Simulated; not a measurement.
InS in space group Pnnm (No. 58; In on 4g, S on 4g) under volume change, PBEsol (plane waves, PAW), shape and atoms relaxed at each volume.

```json
[
 {"V (Å³/atom)": "21.009", "E − E(relaxed) (meV/atom)": "19.5", "P (GPa)": "3.54"},
 {"V (Å³/atom)": "21.702", "E − E(relaxed) (meV/atom)": "7.7", "P (GPa)": "1.99"},
 {"V (Å³/atom)": "22.394", "E − E(relaxed) (meV/atom)": "1.7", "P (GPa)": "0.85"},
 {"V (Å³/atom)": "23.087", "E − E(relaxed) (meV/atom)": "0.0", "P (GPa)": "0.00"},
 {"V (Å³/atom)": "23.779", "E − E(relaxed) (meV/atom)": "…", "P (GPa)": "…"},
 {"V (Å³/atom)": "24.472", "E − E(relaxed) (meV/atom)": "5.3", "P (GPa)": "-1.13"},
 {"V (Å³/atom)": "25.165", "E − E(relaxed) (meV/atom)": "…", "P (GPa)": "…"}
]
```

### Question
What belongs in the gaps?

### Answer

- 23.779, E − E(relaxed) (meV/atom): 1.5
- 23.779, P (GPa): -0.66
- 25.165, E − E(relaxed) (meV/atom): 10.9
- 25.165, P (GPa): -1.46

### Question
What does a third-order Birch–Murnaghan fit give for V₀, B₀ and B′?

### Answer
V₀ = 23.07 Å³/atom, B₀ = 25.2 GPa, B′ = 9.0.

The first step of the workflow began from a Materials Project structure, measured or hypothetical; the Crystallography Open Database files this formula in space group No. 58, but the cells were not matched. Whether it is the stable phase at ambient conditions was not checked. Symmetry was held in the PBEsol relaxation; whether a distortion lowers the energy is not shown. Scalar-relativistic: spin–orbit coupling is off unless named, which matters more the heavier the elements.

Potentials: the later of the program's two PAW sets.
